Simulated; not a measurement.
Ti3AlC:
Space group Pm-3m (No. 221); a = b = c = 4.1786 Å, α = β = γ = 90.00°

```csv
atom,site,symmetry,x,y,z
Ti,3c,4/mm.m,0.0000,0.5000,0.5000
Al,1a,m-3m,0.0000,0.0000,0.0000
C,1b,m-3m,0.5000,0.5000,0.5000
```

This is the PBE-relaxed structure.

Question: All from plane-wave PAW PBE, unless another level is named. Give the Young's modulus.

Answer: 237 GPa.

Question: Predict the elastic constants (relaxed ions, GPa).

Answer: C11 = 310, C12 = 74.4, C44 = 82.7.

Question: Predict the highest zone-centre frequency.

Answer: 680 cm⁻¹.

The workflow started from a Materials Project entry (that database holds measured and hypothetical structures alike); the Crystallography Open Database copy checked does not list it. Whether it is the stable phase at ambient conditions was not checked. Symmetry was held in the PBE relaxation; of distortions, only those at the zone centre were tested. No spin polarisation was allowed. As this level gives no gap, shear constants depend on the k-mesh and smearing (Fermi–Dirac, 0.1 eV here). As this level gives no gap, phonon frequencies hold no LO–TO term and depend on the k-mesh and smearing (Fermi–Dirac, 0.1 eV here).

Potentials: the later of the program's two PAW sets.
